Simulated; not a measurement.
CdGa2Te4:
```
CELL_PARAMETERS angstrom
     -3.13370     3.13370     6.00435
      3.13370    -3.13370     6.00435
      3.13370     3.13370    -6.00435
ATOMIC_POSITIONS crystal
  Cd 0.00000 0.00000 0.00000
  Ga 0.25000 0.75000 0.50000
  Ga 0.50000 0.50000 0.00000
  Te 0.11494 0.58738 0.97828
  Te 0.41262 0.39090 0.52756
  Te 0.60910 0.13666 0.02172
  Te 0.86334 0.88506 0.47244
```

Relaxed with PBE.

Problem. Which orbitals make up the states near the band edges in DFT-PBE with PAW potentials?

Solution. Top 1 eV of the valence band: Te 5p 89 %, Ga 4p 5 %. Bottom 1 eV of the conduction band: Te 5p 50 %, Ga 4s 29 %, Ga 4p 7 %, outside the projected shells 6 %. Projections are on Löwdin-orthogonalised atomic valence shells; empty p or d shells of many metals are not among them.

Problem. Tabulate the density of states.

Solution. States/eV per cell of 7 atoms, in 0.25 eV bins, energy from the valence-band maximum.

```
E (eV)  total  Te 5p  Ga 4p  Cd 4d
------  -----  -----  -----  -----
-7.85   24.28   0.30   0.15  23.20
-7.60    0.00   0.00   0.00   0.00
-7.35    0.00   0.00   0.00   0.00
-7.10    0.00   0.00   0.00   0.00
-6.85    0.00   0.00   0.00   0.00
-6.60    0.00   0.00   0.00   0.00
-6.35    0.41   0.15   0.00   0.01
-6.10    2.05   0.78   0.04   0.03
-5.85    4.30   1.66   0.14   0.05
-5.60    1.49   0.58   0.05   0.02
-5.35    1.80   0.72   0.09   0.03
-5.10    3.91   1.56   0.17   0.06
-4.85    2.06   0.80   0.08   0.03
-4.60    0.00   0.00   0.00   0.00
-4.35    0.15   0.08   0.02   0.00
-4.10    1.44   0.78   0.18   0.00
-3.85    1.99   1.10   0.22   0.01
-3.60    3.07   1.76   0.28   0.01
-3.35    1.35   0.86   0.10   0.00
-3.10    3.53   2.40   0.90   0.02
-2.85    5.32   3.61   1.36   0.03
-2.60    6.80   4.67   1.61   0.03
-2.35    5.80   4.26   1.14   0.03
-2.10    5.70   4.23   1.11   0.03
-1.85    5.11   4.01   0.79   0.03
-1.60    7.99   6.49   1.02   0.05
-1.35    6.26   5.13   0.75   0.04
-1.10    7.26   6.27   0.49   0.06
-0.85    5.11   4.47   0.30   0.04
-0.60    5.38   4.74   0.31   0.04
-0.35    6.34   5.72   0.27   0.04
-0.10    1.39   1.27   0.05   0.01
0.15     0.00   0.00   0.00   0.00
0.40     0.00   0.00   0.00   0.00
0.65     0.00   0.00   0.00   0.00
0.90     0.00   0.00   0.00   0.00
1.15     0.01   0.00   0.00   0.00
1.40     0.34   0.14   0.02   0.00
1.65     3.30   1.63   0.23   0.01
1.90     5.60   2.87   0.39   0.01
2.15     4.81   2.39   0.44   0.01
2.40     2.51   1.08   0.35   0.00
2.65     3.22   0.91   0.76   0.00
2.90     3.91   1.13   0.99   0.00
3.15     3.20   0.83   1.07   0.00
3.40     3.03   0.66   1.33   0.00
3.65     3.53   0.71   1.73   0.00
3.90     4.61   0.95   2.35   0.00
4.15     6.19   1.39   2.81   0.00
4.40     6.01   1.25   2.43   0.00
4.65     5.74   1.11   2.02   0.00
4.90     6.83   1.33   2.30   0.00
5.15     4.79   0.81   1.37   0.00
5.40     5.54   0.91   1.50   0.00
5.65     6.11   0.72   1.12   0.00
5.90     4.90   0.51   0.75   0.00
```

Space group I-4. The first step of the workflow began from a Materials Project structure, measured or hypothetical; the Crystallography Open Database files this formula in space group No. 82, but the cells were not matched. Its standing as an ambient phase is unchecked. The PBE relaxation kept the symmetry of its start; its stability against distortions is not shown here. Spin–orbit coupling is left out wherever it is not named.

Potentials: the earlier of the program's two PAW sets.
